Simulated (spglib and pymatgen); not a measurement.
Space group P3₂21 (No. 154); a = b = 3.7473 Å, c = 8.8990 Å, α = β = 90.00°, γ = 120.00°

| atom | site | symmetry | x | y | z |
|---|---|---|---|---|---|
| Hg | 3a | .2. | 0.7653 | 0.7653 | 0.0000 |
| O | 3b | .2. | 0.4449 | 0.4449 | 0.5000 |

The cell is strained by -2 % along [110]; perpendicular directions and fractional coordinates are kept.

Q: Give the symmetry of the changed crystal and its independent sites.

A: Monoclinic, point group 2 (order 2, from 6), Pearson symbol mS12. (No energy is implied.) Sites in one of the equivalent settings:

Space group C2 (No. 5); a = 6.491 Å, b = 3.672 Å, c = 8.899 Å, α = β = γ = 90.00°

| atom | site | symmetry | x | y | z |
|---|---|---|---|---|---|
| Hg | 2a | 2 | 0.0000 | 0.7653 | 0.0000 |
| Hg | 4c | 1 | 0.1173 | 0.1173 | 0.6667 |
| O | 2b | 2 | 0.5000 | 0.9449 | 0.5000 |
| O | 4c | 1 | 0.2775 | 0.2775 | 0.1667 |

Structure: Materials Project mp-1077107, relaxed with DFT. Worked out with spglib and pymatgen to 0.01 Å.
